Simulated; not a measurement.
Input and command of a plane-wave DFT calculation:

```yaml
crystal:
  lattice:
    - [2.6757548156, 1.5448477631, 4.4350019762]
    - [-2.6757548156, 1.5448477631, 4.4350019762]
    - [0.0, -3.0896955262, 4.4350019762]
  atoms:
    - { symbol: Li, position: [0.3567148015, 0.3567148015, 0.3567148015] }
    - { symbol: Li, position: [0.6432851985, 0.6432851985, 0.6432851985] }
    - { symbol: Nb, position: [0.1441166009, 0.1441166009, 0.1441166009] }
    - { symbol: Nb, position: [0.8558833991, 0.8558833991, 0.8558833991] }
    - { symbol: O, position: [0.5602157306, 0.956403744, 0.2200140673] }
    - { symbol: O, position: [0.2200140673, 0.5602157306, 0.956403744] }
    - { symbol: O, position: [0.956403744, 0.2200140673, 0.5602157306] }
    - { symbol: O, position: [0.4397842694, 0.043596256, 0.7799859327] }
    - { symbol: O, position: [0.7799859327, 0.4397842694, 0.043596256] }
    - { symbol: O, position: [0.043596256, 0.7799859327, 0.4397842694] }
basis:
  ecutwfc: 420
kpoints:
  mp_grid: { grid: [6, 6, 6] }
hamiltonian:
  xc: lda
scf:
  occupations: { method: gaussian, width: 0.05 }
output:
  forces: true
  stress: true
  eigenvalues: true
  write_density: true
  write_potential: true
  elf: true
  volumetric_format: npy
```

```bash
dft run input.yaml --threads 2 --pin off --max-ram 5120MiB --backend cpu --events-out ev --progress --plain --runs-dir out
```

Processor: AMD EPYC 9R45 96-Core Processor (Zen 5), 2 threads, on a host shared with other jobs.

**Question.** How long does it run, and how much memory does it take?

**Answer.** About 2.2 s on 2 threads of AMD EPYC 9R45 96-Core Processor (Zen 5), with other jobs on the host, peak memory 0.52 GiB. It solves 44 bands at 40 k points (the mesh reduced by symmetry) with about 2121 plane waves, in 7 SCF iterations.
